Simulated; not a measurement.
InPd (nearly CsCl type, P4/mmm) under volume change, r²SCAN in a plane-wave PAW code, shape and atoms relaxed at each volume.

```json
[
 {"V (Å³/atom)": "15.899", "E − E(relaxed) (meV/atom)": "71.3", "P (GPa)": "16.05"},
 {"V (Å³/atom)": "16.423", "E − E(relaxed) (meV/atom)": "(withheld)", "P (GPa)": "(withheld)"},
 {"V (Å³/atom)": "16.947", "E − E(relaxed) (meV/atom)": "6.9", "P (GPa)": "4.37"},
 {"V (Å³/atom)": "17.471", "E − E(relaxed) (meV/atom)": "0.0", "P (GPa)": "0.00"},
 {"V (Å³/atom)": "17.996", "E − E(relaxed) (meV/atom)": "(withheld)", "P (GPa)": "(withheld)"},
 {"V (Å³/atom)": "18.520", "E − E(relaxed) (meV/atom)": "22.8", "P (GPa)": "-6.50"},
 {"V (Å³/atom)": "19.044", "E − E(relaxed) (meV/atom)": "47.9", "P (GPa)": "-8.80"}
]
```

Complete the blanks.


- 16.423, E − E(relaxed) (meV/atom): 29.6
- 16.423, P (GPa): 9.66
- 17.996, E − E(relaxed) (meV/atom): 6.1
- 17.996, P (GPa): -3.59

What does a third-order Birch–Murnaghan fit give for V₀, B₀ and B′?

V₀ = 17.47 Å³/atom, B₀ = 131 GPa, B′ = 5.6.

The cell lies within 0.08 Å of space group Pm-3m (CsCl type), and the slight tetragonal distortion may come from the k-mesh, 13 × 13 × 12, which doesn't treat the three axes alike. Symmetry was held in the r²SCAN relaxation. The run is not spin-polarised.

Potentials: the earlier of the program's two PAW sets. The files were generated under PBE; for other functionals the program regenerates the frozen cores, and for LDA and PBEsol the local potential too.
